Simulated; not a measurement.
## LaMnSi with scf.initial_density.chi_scale changed

Level of theory: PBE, collinear spin, scalar-relativistic; plane waves to 420 eV (PAW set soft_2), k-mesh 8×8×6. These are the settings of the reference run.

Cell:

```
La Mn Si
1.0
     4.01076    0.00000    0.00000
     0.00000    4.01076    0.00000
     0.00000    0.00000    7.79968
La Mn Si
2 2 2
Direct
  0.00000 0.50000 0.31790
  0.50000 0.00000 0.68210
  0.00000 0.00000 0.00000
  0.50000 0.50000 0.00000
  0.00000 0.50000 0.82763
  0.50000 0.00000 0.17237
```

The reference run of this cell is solved again as a single point with these keys changed:

| key | reference run | changed run |
| --- | --- | --- |
| scf.initial_density.chi_scale | not typed | 0.3 |

Q: How far do the results move?

A: 

```
                                    quantity  reference run  changed run
energy, changed less reference (meV an atom)              0          0.0
                              pressure (GPa)            0.0          0.0
                        largest force (eV/Å)           0.00         0.00
                        gap on the mesh (eV)           0.00         0.00
                     moment of the cell (μB)           3.74         3.74
```

It took 16 iterations.

Caveats: a single point, atoms not relaxed again.

Cost: of two timed runs behind this (inputs of 6 atoms), the shorter needed 13 s of wall time and the longer 92 s, on 8 threads of Arm Neoverse V2. Among them: PBE cell relaxation, 92 s. Launch command: `dft run input.yaml --threads 8 --pin off --max-ram 14336MiB --backend cpu --events-out ev --progress --plain --runs-dir out`. The hosts were shared, and the program was a development build.
